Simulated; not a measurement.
The relaxed structure here is a generated cell of WC: the first start was made by a random draw of sites in a space group, and the end was not matched to a known phase here, so it may be hypothetical. Known forms of WC include space group No. 187.

One stationary structure of WC. Computed with r2SCAN (plane waves to 500 eV, PAW, scalar-relativistic).

```cif
data_C4W4
_chemical_formula_sum 'C4 W4'
_space_group_name_H-M_alt 'P 1'
_space_group_IT_number 1
_cell_length_a 4.22305
_cell_length_b 4.22305
_cell_length_c 5.71898
_cell_angle_alpha 90.000
_cell_angle_beta 90.000
_cell_angle_gamma 107.717
loop_
_space_group_symop_operation_xyz
  'x, y, z'
loop_
_atom_site_label
_atom_site_type_symbol
_atom_site_fract_x
_atom_site_fract_y
_atom_site_fract_z
_atom_site_occupancy
C1 C 0.50000 0.00000 0.00000 1
C2 C 0.50000 0.00000 0.50000 1
C3 C 0.00000 0.50000 0.00000 1
C4 C 0.00000 0.50000 0.50000 1
W1 W 0.50000 0.50000 0.00000 1
W2 W 0.50000 0.50000 0.50000 1
W3 W 0.87112 0.12888 0.25000 1
W4 W 0.12888 0.87112 0.75000 1
```

Question: Find the space group and the Wyckoff positions (tolerance 0.01 Å).

Answer: Space group Cmcm (No. 63); a = 4.981 Å, b = 6.821 Å, c = 5.719 Å, α = β = γ = 90.00°

```
atom  site  symmetry       x       y       z
----  ----  --------  ------  ------  ------
C       8d        -1  0.2500  0.2500  0.0000
W       4b     2/m..  0.0000  0.5000  0.0000
W       4c       m2m  0.0000  0.1289  0.2500
```

Question: Give the shortest distances between elements (the closest pairs, up to four, under 3.6 Å).

Answer: C–W 2.07 Å; C–C 2.49 Å; W–W 2.86 Å.

- Volume per atom = 12.14 Å³
- Band gap = no gap (metallic)
- Density of states at the Fermi level = about 0.41 states/eV/atom (0.05 eV Fermi–Dirac broadening, 12×12×8 k-mesh)

No spin polarisation in the result.

The run could not lose the symmetry of its start, so the end can be a saddle point.
